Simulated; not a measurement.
Given:

InN:
```cif
data_In4N4
_chemical_formula_sum 'In4 N4'
_space_group_name_H-M_alt 'Fm-3m'
_space_group_IT_number 225
_space_group_name_Hall '-F 4 2 3'
_cell_length_a 4.63841
_cell_length_b 4.63841
_cell_length_c 4.63841
_cell_angle_alpha 90.000
_cell_angle_beta 90.000
_cell_angle_gamma 90.000
loop_
_atom_site_label
_atom_site_type_symbol
_atom_site_symmetry_multiplicity
_atom_site_Wyckoff_symbol
_atom_site_fract_x
_atom_site_fract_y
_atom_site_fract_z
_atom_site_occupancy
In1 In 4 b 0.50000 0.50000 0.50000 1
N1 N 4 a 0.00000 0.00000 0.00000 1
```
(The calculation used a cell of 2 atoms; values per cell refer to that cell.)

This is the HSE06-relaxed structure.

Task: All from DFT-HSE06 with PAW potentials, unless another level is named. Give the smallest direct gap on the standard path.

Result: 1.94 eV.

Task: Next, the band gap?

Result: 1.05 eV (indirect).

Task: What about the valence-band maximum?

Result: at L.

This is a known high-pressure phase of the composition, computed here at zero pressure and temperature. The cell was relaxed with HSE06 under the symmetry of its start; its stability against distortions is not shown here. The hybrid was solved on a coarse mesh, the path and, where they were found, the r²SCAN edge points; its band edges are the extreme levels among these. Spin–orbit coupling is left out wherever it is not named.

Potentials: the later of the program's two PAW sets.
